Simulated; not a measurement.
A plane-wave DFT run (scalar-relativistic PAW potentials unless the input names others): input and command.

```yaml
crystal:
  lattice:
    - [6.8216999118, 0.0, 0.0]
    - [-3.4108499559, 5.9077654207, 0.0]
    - [0.0, 0.0, 3.6283620226]
  atoms:
    - { symbol: Rb, position: [0.3333333333, 0.6666666667, 0.5] }
    - { symbol: Rb, position: [0.6666666667, 0.3333333333, 0.5] }
    - { symbol: Rh, position: [0.0, 0.0, 0.0], spin: 3.03 }
    - { symbol: F, position: [0.6913071237, 0.0, 0.0], spin: 0.3 }
    - { symbol: F, position: [0.3086928763, 0.3086928763, 0.0], spin: 0.3 }
    - { symbol: F, position: [0.0, 0.6913071237, 0.0], spin: 0.3 }
    - { symbol: F, position: [0.2132023575, 0.0, 0.5], spin: 0.3 }
    - { symbol: F, position: [0.7867976425, 0.7867976425, 0.5], spin: 0.3 }
    - { symbol: F, position: [0.0, 0.2132023575, 0.5], spin: 0.3 }
basis:
  ecutwfc: 420
kpoints:
  mp_grid: { grid: [6, 5, 9] }
hamiltonian:
  xc: pbe
scf:
  occupations: { method: gaussian, width: 0.02 }
  max_iter: 60
output:
  forces: true
  eigenvalues: true
  stress: true
magnetization:
  spin_polarized: true
```

```bash
dft run input.yaml --threads 1 --pin off --max-ram 2560MiB --backend cpu --events-out ev --progress --plain --runs-dir out
```

Abridged log:
```
Warning: crystal.symmetry: narrowed to the stabiliser of the k-point mesh — unitary ops 12 → 2; excluded 10 operations that carry a point of the 6×5×9 mesh (shift [0, 0, 0]) off the mesh (the run samples exactly the mesh kpoints.mp_grid names, as under crystal.symmetry.detect: false, and its converged state has the mesh's symmetry, not the crystal's; ε∞, the Born charges and the force constants of a linear response (`dielectric:` by the response, `phonons.method: dfpt`) are averaged over those of the crystal's operations that the state keeps within a tolerance, where `mesh_tensors`, `unaverage ...
Warning: where an SCF of this run starts from atoms to list the orders of its open shells, Rh (site 2, from 0) starts with 2.00 μB on its 4d shell and 1.00 μB on its 5s shell, in the place of the 3.03 μB that the deck gives it: its open shells can hold no more by Hund's first rule. To start from spheres of the given moment, type scf.initial_density.shell_occupations: []
Pseudopotentials: kind: paw
Pseudopotential: Rb, paw, valence charge 9, recommended cutoff 420 eV (normal)
Pseudopotential: Rh, paw, valence charge 17, recommended cutoff 420 eV (normal)
Pseudopotential: F, paw, valence charge 7, recommended cutoff 420 eV (normal)
Functional definition: PBE
Crystal: 9 atoms, lattice volume = 146.227 Å³
Basis set: ecut = 420 eV, 2869 PW (Γ), exchange–correlation on 96×96×50 points (8 copies of the dense FFT grid, shifted against one another)
Bands: 50, of which v1, the nominal top of the filled ones, is band 39 counted from 1 (38 counted from 0)
Symmetry: 2 space group operations
k-points: 80 of 270 (time reversal used)
Initial density: superposition of atomic densities (chi_scale 0.1, normalization cell, long waves kept (reshape's long-wave potential 0.13 eV rms))
Starting moments: Σ|m| = 4.83 μB on 7 of 9 sites
Initial wavefunctions: pseudopotential atomic-orbital guess
Functional: x = pbe(κ = 0.804, μ = 0.21951497), c = pbe(β = 0.06672455)
SCF iter   1: F=—  HF=-17795.507110 eV  |F-HF|=—  |Δ(HF+E_count)|=         —  Δρ=7.63e-2 (↑6.94e-2 ↓7.63e-2) dr2=2.83e1  dr2_m=1.03e0  M=5.000 μB ∫|m|=5.005 μB  β_m=0.30  ethr=3.10e-3  ⟨swp⟩=7.7  Hψ=34291  notcnv=0  defer=7
Mixer restart at iter 1: flushing history
spin=Collinear: Resta preconditioning applied to the charge; magnetization (m = ρ↑ − ρ↓) channel mixes plain (no charge-response kernel on spin).
SCF iter   2: F=—  HF=-17787.291617 eV  |F-HF|=—  |Δ(HF+E_count)|=    8.22e0  Δρ=3.65e-2 (↑3.32e-2 ↓3.65e-2) dr2=8.92e0  dr2_m=7.71e-1  M=5.000 μB ∫|m|=5.004 μB  β_m=0.42  ethr=3.10e-3  ⟨swp⟩=2.6  Hψ=15814  notcnv=0  defer=940
SCF iter   3: F=—  HF=-17786.431470 eV  |F-HF|=—  |Δ(HF+E_count)|=   8.60e-1  Δρ=2.23e-2 (↑1.60e-2 ↓2.23e-2) dr2=2.96e0  dr2_m=3.02e-1  M=5.000 μB ∫|m|=5.012 μB  β_m=0.71  ethr=3.10e-3  ⟨swp⟩=2.6  Hψ=14761  notcnv=0  defer=930
SCF iter   4: F=—  HF=-17787.134488 eV  |F-HF|=—  |Δ(HF+E_count)|=   7.03e-1  Δρ=4.92e-3 (↑3.90e-3 ↓4.92e-3) dr2=1.28e-1  dr2_m=3.26e-3  M=5.000 μB ∫|m|=5.047 μB  β_m=0.85  ethr=3.10e-3  ⟨swp⟩=3.4  Hψ=16900  notcnv=0  defer=925
SCF iter   5: F=—  HF=-17787.135773 eV  |F-HF|=—  |Δ(HF+E_count)|=   1.29e-3  Δρ=5.62e-3 (↑3.24e-3 ↓5.62e-3) dr2=8.10e-2  dr2_m=8.40e-3  M=5.000 μB ∫|m|=5.048 μB  β_m=0.80  ethr=1.66e-4  ⟨swp⟩=3.2  Hψ=15492  notcnv=0  defer=901
SCF iter   6: F=—  HF=-17787.142115 eV  |F-HF|=—  |Δ(HF+E_count)|=   6.34e-3  Δρ=1.89e-3 (↑6.66e-4 ↓1.89e-3) dr2=1.04e-2  dr2_m=1.21e-3  M=5.000 μB ∫|m|=5.049 μB  β_m=0.90  ethr=1.05e-4  ⟨swp⟩=2.2  Hψ=12587  notcnv=0  defer=901
SCF iter   7: F=—  HF=-17787.143159 eV  |F-HF|=—  |Δ(HF+E_count)|=   1.04e-3  Δρ=1.38e-3 (↑4.58e-4 ↓1.38e-3) dr2=5.42e-3  dr2_m=5.02e-4  M=5.000 μB ∫|m|=5.050 μB  β_m=0.85  ethr=1.35e-5  ⟨swp⟩=2.6  Hψ=15340  notcnv=0  defer=901
SCF iter   8: F=—  HF=-17787.143682 eV  |F-HF|=—  |Δ(HF+E_count)|=   5.23e-4  Δρ=3.71e-4 (↑1.78e-4 ↓3.71e-4) dr2=3.81e-4  dr2_m=3.79e-5  M=5.000 μB ∫|m|=5.050 μB  β_m=0.87  ethr=7.04e-6  ⟨swp⟩=2.0  Hψ=15278  notcnv=0  defer=899
SCF iter   9: F=—  HF=-17787.143856 eV  |F-HF|=—  |Δ(HF+E_count)|=   1.75e-4  Δρ=1.29e-4 (↑3.54e-5 ↓1.29e-4) dr2=4.07e-5  dr2_m=5.22e-6  M=5.000 μB ∫|m|=5.050 μB  β_m=0.93  ethr=4.95e-7  ⟨swp⟩=2.2  Hψ=11607  notcnv=0  defer=899
SCF iter  10: F=—  HF=-17787.143801 eV  |F-HF|=—  |Δ(HF+E_count)|=   5.52e-5  Δρ=2.00e-5 (↑7.85e-6 ↓2.00e-5) dr2=1.45e-6  dr2_m=1.10e-7  M=5.000 μB ∫|m|=5.050 μB  β_m=0.97  ethr=5.29e-8  ⟨swp⟩=2.2  Hψ=12463  notcnv=0  defer=899
SCF iter  11: F=—  HF=-17787.143802 eV  |F-HF|=—  |Δ(HF+E_count)|=   1.19e-6  Δρ=6.82e-6 (↑2.14e-6 ↓6.82e-6) dr2=1.45e-7  dr2_m=1.15e-8  M=5.000 μB ∫|m|=5.050 μB  β_m=0.98  ethr=1.89e-9  ⟨swp⟩=2.0  Hψ=11902  notcnv=0  defer=899
SCF iter  12: F=—  HF=-17787.143802 eV  |F-HF|=—  |Δ(HF+E_count)|=   5.77e-8  Δρ=2.40e-6 (↑1.36e-6 ↓2.40e-6) dr2=1.72e-8  dr2_m=7.17e-10  M=5.000 μB ∫|m|=5.050 μB  β_m=0.90  ethr=1.89e-10  ⟨swp⟩=2.1  Hψ=12452  notcnv=0  defer=899
SCF iter  13: F=-17787.143802 eV  HF=-17787.143802 eV  |F-HF|=5.62e-9  |Δ(HF+E_count)|=   4.14e-9  Δρ=1.72e-6 (↑4.13e-7 ↓1.72e-6) dr2=7.92e-9  dr2_m=9.61e-10  M=5.000 μB ∫|m|=5.050 μB  ethr=2.24e-11  ⟨swp⟩=11.2  Hψ=38414  notcnv=0
SCF 1 converged in 13 iterations: F = -17787.143802 eV  dr2 = 7.92e-9
SCF converged after 13 iterations
Magnetization: 5.0000 μB (41.0000 up, 36.0000 down)
Absolute magnetization: 5.0500 μB (∫|ρ↑−ρ↓|, with the PAW one-centre terms)
Spin contamination: 0.0036 ħ² per cell (⟨S²⟩ above its minimum at these occupations)
Per-site moments (μB) at R_I (Å): [(0.00474132, 1.14506110), (0.00474130, 1.14506110), (2.75678737, 0.86864669), (0.26858647, 0.86864669), (0.26858637, 0.86864669), (0.26858862, 0.86864669), (0.29377120, 0.95914361), (0.29376905, 0.95914361), (0.29376958, 0.95914361)]
Free energy (F): -17787.143802 eV
Harris-Foulkes:  -17787.143802 eV  (|F-HF|=5.62e-9)
Internal energy: -17787.143802 eV  (E = F + TS)
E sigma→0 (E₀):  -17787.143802 eV
Fermi energy:    3.974894 eV
--- Forces (eV/Å), atoms counted from 1 ---
  atom   1  Rb     0.00001089    -0.00000706     0.00000000
  atom   2  Rb     0.00000431    -0.00000618     0.00000000
  atom   3  Rh     0.00000962     0.00000398     0.00000000
  atom   4  F      0.00663650     0.00000330     0.00000000
  atom   5  F     -0.00333340    -0.00576125     0.00000000
  atom   6  F     -0.00331932     0.00576651     0.00000000
  atom   7  F      0.00246472     0.00001312     0.00000000
  atom   8  F     -0.00123813    -0.00212659     0.00000000
  atom   9  F     -0.00122037     0.00210614     0.00000000
--- Stress (GPa, compression-positive) ---
       -0.017852      -0.000051       0.000000
       -0.000051      -0.017787       0.000000
        0.000000       0.000000       0.019580
  P = ⅓ Tr σ = -0.0054 GPa (-0.054 kbar)
```

One setting here is unusual or wrong in general: a mesh that breaks the symmetry (kpoints.mp_grid.grid: [6, 6, 8] → [6, 5, 9]). For this cell it did little harm to the result: the run converged in 13 SCF iterations with an energy at zero smearing within 0.01 meV/atom of the reference's, pressure -0.01 GPa, largest force 0.007 eV/Å, gap on the mesh 1.16 eV. The program drops the symmetry operations that the mesh breaks, which leaves more k-points to solve, 80 here. A reference run on usual settings, whose relaxation ended at this geometry, converged, and the end of its own relaxation has pressure -0.01 GPa, largest force 0.007 eV/Å, gap on the mesh 1.16 eV.

Time: 3.2 min on 1 thread of Arm Neoverse V1, on a shared host, peak memory 0.93 GiB.